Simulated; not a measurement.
Consider the following.

SnO:
```
SnO
1.0
    1.68920     0.97526     4.24740
   -1.68920     0.97526     4.24740
    0.00000    -1.95052     4.24740
Sn O
1 1
Cartesian
  0.00000   0.00000   2.64100
  0.00000   0.00000  10.10120
```

This is the PBE-relaxed structure.

### Question
All from PBE in a plane-wave PAW code, unless another level is named. Predict the electron effective mass.

### Answer
0.15, 0.47, 0.65 mₑ (principal values).

### Question
Next, the band gap?

### Answer
0.95 eV (smallest direct gap 0.96 eV).

### Question
What about the formation energy from the elements (no fitted shifts)?

### Answer
-0.94 eV/atom.

### Question
Give the weight of the valence-edge state by species (Voronoi cells).

### Answer
Sn 56 %, O 44 %.

### Question
Give the conduction-band minimum.

### Answer
at L (3 equivalent valleys).

Space group R3m. The cell is a constructed one: a structure type filled with these elements; neither database checked (COD, Materials Project) lists it. It is not the phase usual at ambient conditions (space group No. 129). The PBE relaxation kept the symmetry of its start; whether a distortion lowers the energy is not shown. The references are the lowest solids computed at this level, not always the standard phases (solids in place of the gases). Scalar-relativistic: spin–orbit coupling is off unless named, which matters more the heavier the elements.

Potentials: the later of the program's two PAW sets.
